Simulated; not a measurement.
Is this Al₂Fe stable against decomposition?

Method: DFT PBE, scalar-relativistic, plane waves, PAW. Settings: cutoff 420 eV, Γ-centred meshes spaced at most about 0.3 Å⁻¹, and about 0.25 Å⁻¹ or finer for metals (2π included), Gaussian smearing. Spin is collinear in cells that carry moments; the others ran without spin or lost their moments.

The zero of energy is the elements' standard structures at the same level; no fitted shifts are applied.

All energies are static (0 K, no zero-point motion). The magnetic state reached may not be the lowest.

The competitors are the elements and 6 reference phases of this chemical system (from databases or known types: Al13Fe4, Al3Fe, AlFe, AlFe2, AlFe3, AlFe4), relaxed at the same level; other known phases may be missing.

The candidate was reached from: FeSi2 type (P4/mmm).

```xyz
3
Lattice="2.7419 0.0000 0.0000 0.0000 2.7419 0.0000 0.0000 0.0000 5.8856" Properties=species:S:1:pos:R:3 pbc="T T T"
Al    1.3710    1.3710    1.5856
Al    1.3710    1.3710    4.2999
Fe    0.0000    0.0000    0.0000
```

Q: Is it stable, and against what?

A: Not stable. Its formation energy is -0.169 eV/atom. The lowest competing mixture at this composition is this:

| phase | space group | source | share of atoms | ΔE_f (eV/atom) |
| --- | --- | --- | --- | --- |
| AlFe | Pm-3m (No. 221) | Materials Project | 0.3704 | -0.316 |
| Al13Fe4 | C2/m (No. 12) | Materials Project | 0.6296 | -0.322 |

The mixture lies at -0.320 eV/atom, and the candidate lies 151 meV/atom above it. The candidate matches no cell in the subsets of the Crystallography Open Database and the Materials Project at hand. It is metastable at best. Whether it is a true minimum wasn't tested by phonons. It carries parallel moments up to 1.1 μB.
